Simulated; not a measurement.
**How far is this GeBr5 from the hull?**

Level of theory: DFT PBE, scalar-relativistic, plane waves, PAW. All cells share a 420 eV cutoff and Γ-centred k meshes spaced at most about 0.3 Å⁻¹ (about 0.25 or finer for metals, 2π included). No spin polarisation.

Formation energies are uncorrected and refer to the elements' standard structures at the same level. The references include crystalline Br.

These are static total energies at zero pressure. No dispersion correction is applied, so the spacing and binding between layers, chains or molecules are poorly described (GeBr5 P6/mmm, GeBr4 Pa-3). In GeBr5 P6/mmm an odd number of electrons in the primitive cell allows no gap without spin; a larger cell or a magnetic state could open one. The reference form of Br is held partly by dispersion forces, which this level lacks.

The competitors are the elements and 2 reference phases of this chemical system (from databases or known types: GeBr2, GeBr4), relaxed at the same level; other known phases may be missing.

The candidate was reached from: LaPd5 type (P6/mmm).

```cif
data_structure
_symmetry_space_group_name_H-M 'P6/mmm'
_symmetry_Int_Tables_number 191
_cell_length_a 5.5448
_cell_length_b 5.5448
_cell_length_c 9.1114
_cell_angle_alpha 90.000
_cell_angle_beta 90.000
_cell_angle_gamma 120.000
_cell_volume 242.60
loop_
_atom_site_label
_atom_site_type_symbol
_atom_site_symmetry_multiplicity
_atom_site_Wyckoff_symbol
_atom_site_fract_x
_atom_site_fract_y
_atom_site_fract_z
_atom_site_occupancy
Ge1 Ge 1 a 0.00000 0.00000 0.00000 1
Br1 Br 3 g 0.00000 0.50000 0.50000 1
Br2 Br 2 c 0.33333 0.66667 0.00000 1
```

The lowest competing mixture at this composition:

```tsv
phase	space group	source	share of atoms	ΔE_f (eV/atom)
Br	-	element	0.1667	0.000
GeBr4	Pa-3 (No. 205)	COD	0.8333	-0.635
```

Task: What are the hull's energy here, the candidate's formation energy and its margin?

Result: The hull lies at -0.529 eV/atom, the weighted sum of the last column. The candidate has 0.200 eV/atom, which is 0.73 eV/atom above it. The candidate matches no cell in the subsets of the Crystallography Open Database and the Materials Project at hand. A phase this far over the hull is unlikely to be made.
